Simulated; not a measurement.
# Notes on BaMg₂Sb₂

```yaml
crystal:
  lattice:
    - [2.41856, 4.18907, 0.00000]
    - [-2.41856, 4.18907, 0.00000]
    - [0.00000, 0.00000, 8.21399]
  atoms:
    - { symbol: Mg, position: [0.33330, 0.33340, 0.62470] }
    - { symbol: Mg, position: [0.66670, 0.66660, 0.37530] }
    - { symbol: Sb, position: [0.33330, 0.33340, 0.26800] }
    - { symbol: Sb, position: [0.66670, 0.66660, 0.73200] }
    - { symbol: Ba, position: [0.00000, 0.00000, 0.00000] }
```

Method: PBE, no spin polarisation; PAW, plane waves to 420 eV, 6×6×3 Γ-centred mesh, fermi-dirac occupations (width 0.1 eV), atoms fixed.

**Question.** What is the formation energy?

**Answer.** -0.79 eV an atom against the elements' usual phases (free molecules for gases, crystals otherwise, with no correction for O₂ or N₂), so it is bound against them; other compounds may still compete. Relaxing would lower it.

**Question.** How is the charge shared?

**Answer.** Bader charges in e: Ba +1.27, Mg +1.46, Sb -2.09. In the mean Mg gives up most and Sb takes most.

**Question.** Are the atoms at rest?

**Answer.** Nearly at rest: the largest force is 0.023 eV/Å.

**Question.** Is the cell too large or too small?

**Answer.** The pressure is -0.4 GPa (compression positive), so with the atoms held at these fractions the cell is close to zero pressure.

**Question.** What do density and ELF say about some of the short contacts?

**Answer.** Mg–Sb at 2.93 Å: least valence density 0.16 e/Å³ and ELF 0.12 there, a closed-shell (ionic or weak) contact. Ba–Sb at 3.56 Å: least valence density 0.12 e/Å³ and ELF 0.15 there, a closed-shell (ionic or weak) contact. Ba–Mg at 4.16 Å: least valence density 0.04 e/Å³ and ELF 0.06 there, a closed-shell (ionic or weak) contact. These are pseudo-fields; inside the PAW spheres they differ from the all-electron ones.

**Question.** Metal or insulator? Give the gap.

**Answer.** The gap is 0.91 eV, indirect (the least direct gap found is 1.44 eV). A semilocal functional usually gives too small a gap.

Origin: a database entry at a rescaled volume. Caveats: no spin-orbit coupling, which can shift this gap by tenths of an eV.

Timing: the run behind this (5 atoms in its input) took 80 s on one thread (processor not recorded). The program was a development build.
